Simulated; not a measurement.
## MgCd3Se4 and its competing phases

Computed with an electronic-structure code, DFT PBE, scalar-relativistic, plane waves, PAW. Settings: cutoff 420 eV, Γ-centred meshes spaced at most about 0.3 Å⁻¹ (2π included), Gaussian smearing. No spin polarisation.

The zero of energy is the elements' standard structures at the same level; no fitted shifts are applied.

These are static total energies at zero pressure. The reference form of Se is held partly by dispersion forces, which this level lacks.

The competitors are the elements and 15 reference phases of this chemical system (from databases or known types, among them CdSe, CdSe2, Mg15Cd, Mg2Cd, Mg3Cd, Mg5Cd, Mg5Se, Mg7Cd), relaxed at the same level; other known phases may be missing.

The candidate was reached from: Mg and Cd ordered on zinc blende sites.

```
Mg Cd Se
1.0
     6.14445    0.00000    0.00000
     0.00000    6.14445    0.00000
     0.00000    0.00000    6.14445
Mg Cd Se
1 3 4
Cartesian
  0.0000 0.0000 0.0000
  3.0722 0.0000 3.0722
  0.0000 3.0722 3.0722
  3.0722 3.0722 0.0000
  4.6413 4.6413 1.5031
  4.6413 1.5031 4.6413
  1.5031 4.6413 4.6413
  1.5031 1.5031 1.5031
```

The lowest competing mixture at this composition:

```tsv
phase	space group	source	share of atoms	ΔE_f (eV/atom)
CdSe	F-43m (No. 216)	Materials Project	0.7500	-0.633
MgSe	P6_3mc (No. 186)	Materials Project	0.2500	-1.261
```

Task: What are the hull's energy here, the candidate's formation energy and its margin?

Result: The hull lies at -0.790 eV/atom, the weighted sum of the last column. The candidate has -0.786 eV/atom, which is level with it within the noise. The candidate matches no cell in the subsets of the Crystallography Open Database and the Materials Project at hand. Checks: no imaginary mode at Γ (other wave vectors untested).
